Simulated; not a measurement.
**CrGe (P2_13) at 2 levels of theory**

One geometry, relaxed with PBE; plane waves with PAW potentials, scalar-relativistic. Gaps are the least over mesh and band path; pressure is positive in compression.

```
Cr Ge
1.0
     4.76823    0.00000    0.00000
     0.00000    4.76823    0.00000
     0.00000    0.00000    4.76823
Cr Ge
4 4
Direct
  0.63695 0.63695 0.63695
  0.86305 0.36305 0.13695
  0.13695 0.86305 0.36305
  0.36305 0.13695 0.86305
  0.34485 0.34485 0.34485
  0.15515 0.65515 0.84485
  0.84485 0.15515 0.65515
  0.65515 0.84485 0.15515
```

```csv
level,cutoff (eV),k mesh,gap (eV),pressure (GPa),largest moment (μB)
PBE,420,8×8×8,0,0.0,0.91
```

Task: What comes out on the same cell with r2SCAN?

Result:
| level | cutoff (eV) | k mesh | gap (eV) | pressure (GPa) | largest moment (μB) |
| --- | --- | --- | --- | --- | --- |
| r2SCAN | 500 | 8×8×8 | 0 | 3.3 | 1.84 |

The state reached may not be the lowest one.

It was relaxed from a Materials Project cell.

Run times: 3 of the runs behind this (inputs of 8 atoms) took 2.5 to 6 min of wall time each, on one thread of Intel Xeon 6975P-C (Granite Rapids). The hosts were shared, so the times are rough. The program was a development build.
